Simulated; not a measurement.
**Two structure types, many compounds: 6H type, P6₃mc against zinc blende**

The same compounds were relaxed in two structure types, A (6H type, P6₃mc) and B (zinc blende). The sign of the energy difference maps which chemistry favours which net.

The reference row is BN. Energies compare within a row alone.

### Data

Levels of theory: energies: r²SCAN, total energy at 0 K with the change to a 700 eV cutoff added (comparable within one formula alone); volumes: r²SCAN, relaxed cell; gaps, gap of B: r²SCAN; electronegativity spread: pymatgen's element table; height above the lowest phase: r²SCAN, against the lowest phase of the formula computed here.

Working rules: ΔE = E(B) − E(A); volume change = V(B)/V(A) − 1; shift = ΔE − ΔE_ref.

| crystal | E of A (eV/atom) | E of B (eV/atom) | V of A (Å³/atom) | V of B (Å³/atom) | gap of A (eV) | gap of B (eV) | electronegativity spread (Pauling) | lower of the two above the lowest phase (meV/atom) | E(B) − E(A) (meV/atom) | volume change (%) | ΔE against the reference (meV/atom) |
|---|---|---|---|---|---|---|---|---|---|---|---|
| BN, reference | −271.999 | −272.005 | 5.88 | 5.88 | 5.75 | 5.00 | 1.00 | 60 | −6.0 | 0.0 | 0 |
| CdS | −4587.808 | −4587.807 | 25.39 | 25.38 | 1.57 | 1.54 | 0.89 | 2 | 1.0 | 0.0 | 7 |
| AlN | −464.227 | −464.220 | 10.42 | 10.43 | 4.44 | 3.94 | 1.43 | 17 | 7.0 | 0.1 | 13 |
| GaN | −2088.191 | −2088.188 | 11.37 | 11.37 | 2.22 | 2.17 | 1.23 | 5 | 3.0 | 0.0 | 9 |
| CdSe | −6873.919 | −6873.919 | 28.85 | 28.84 | 1.06 | 1.04 | 0.86 | 0 | 0.0 | 0.0 | 6 |

Model phases, started by placing the elements on a structure type or from a typed cell, with no claim that they are known: BN; CdS; GaN; CdSe. Runs started from generated or typed cells of the structure named: AlN (for some of its values). No claim is made that these are known or stable phases: AlN. Spin–orbit coupling is left out unless named; in separate runs it moves the gap by CdSe −0.12 eV (r²SCAN); it moves the gap of CdS, GaN by under 0.05 eV.

### Worked example

The steps for CdSe:

- ΔE = 1000 × (−6873.919 − (−6873.919)) = 0.0 meV/atom
- volume change: 100 × (28.84/28.85 − 1) = 0.0 %
- ΔE against the reference: (0.0) − (−6.0) = 6 meV/atom

### Result

In order of ΔE, most in favour of B first: BN (−6.0 ± 6.9) ≈ CdSe (0.0 ± 6.9) ≈ CdS (1.0 ± 6.9) ≈ GaN (3.0 ± 6.9) ≈ AlN (7.0 ± 6.9). The ± follows from allowances picked for this note (energies 0.004 eV/atom, energies 0.004 eV/atom, 4 meV/atom on the figure itself), carried to first order and added in quadrature; ≈ joins neighbours closer than their two ± added in quadrature.

A is lower for AlN, by barely more than the allowance; B is lower for no row beyond it; too close to call: BN, CdS, GaN, CdSe. ΔE rises loosely with the electronegativity spread (rank correlation 0.70), but with five rows and differences no larger than about their allowances, this doesn't establish a trend.

### Caveats

Phases never computed could lie lower. Vibrational terms are left out. Caveats that name a compound hold for one or both of its types. Rows are a sample of the formulas computed in both types, kept where one of the types is near the lowest computed phase for half the rows or more. Limits of the draw: compounds alone, the lowest cell of each type. As a rule kept out of such tables: 4f compounds, open-shell compounds run without a Hubbard term, cells found unstable in the tests at hand, cells close to a higher symmetry, and runs set to a pressure or over 12 % in volume from the crystal's fullest run.
